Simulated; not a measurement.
Relaxed-ion elastic tensor of Ce3Bi4Pd3 in space group I-43d (No. 220; Ce on 12a, Bi on 16c, Pd on 12b) in GPa (Voigt order), plane-wave PAW PBEsol; density 10.80 g/cm³, 24.23 Å³ per atom.

```
      1     2     3     4     5     6
-  ----  ----  ----  ----  ----  ----
1   138  62.9  62.9   0.0   0.0   0.0
2  62.9   138  62.9   0.0   0.0   0.0
3  62.9  62.9   138   0.0   0.0   0.0
4   0.0   0.0   0.0  40.1   0.0   0.0
5   0.0   0.0   0.0   0.0  40.1   0.0
6   0.0   0.0   0.0   0.0   0.0  40.1
```

Question: Is the crystal mechanically stable?

Answer: Yes: the smallest eigenvalue of C is 40.1 GPa.

Question: Work out the Voigt, Reuss and Hill averages.

Answer: K_V = 87.8, K_R = 87.8, K_H = 87.8; G_V = 39.0, G_R = 39.0, G_H = 39.0 GPa.

Question: Give Young's modulus, Poisson's ratio, Pugh's ratio and the universal anisotropy index.

Answer: E = 9KG/(3K + G) = 102 GPa; ν = 0.31; K/G = 2.25 (ductile by the Pugh limit of 1.75); A_U = 5G_V/G_R + K_V/K_R − 6 = 0.01.

Question: Estimate the sound speeds and the Debye temperature.

Answer: v_l = √((K + 4G/3)/ρ) = 3600 m/s, v_t = √(G/ρ) = 1900 m/s, mean 2120 m/s; Θ = (h/k)(3n/4πV)^(1/3) v_m = 219 K.

Question: Give the Zener ratio and Young's modulus along [100], [110] and [111].

Answer: A = 2C44/(C11 − C12) = 1.07; 1/E = S11 − 2(S11 − S12 − S44/2)Γ with Γ = 0, 1/4, 1/3 gives 98.3, 103, 104 GPa.

Question: Solve the Christoffel equation for the three sound speeds along [100], [110], [111].

Answer: Eigenvalues of C_ijkl n_j n_l equal ρv². In km/s, slowest first: [100] 1.93, 1.93, 3.57; [110] 1.86, 1.93, 3.61; [111] 1.88, 1.88, 3.62.

The workflow started from a Materials Project entry (that database holds measured and hypothetical structures alike); the Crystallography Open Database copy checked does not list it. Whether it is the stable phase at ambient conditions was not checked. Symmetry was held in the PBEsol relaxation; of distortions, only those at the zone centre were tested. No spin polarisation was allowed. The 4f shell is in the valence. No Hubbard U is applied. Spin–orbit coupling is left out wherever it is not named.

Potentials: the later of the program's two PAW sets.
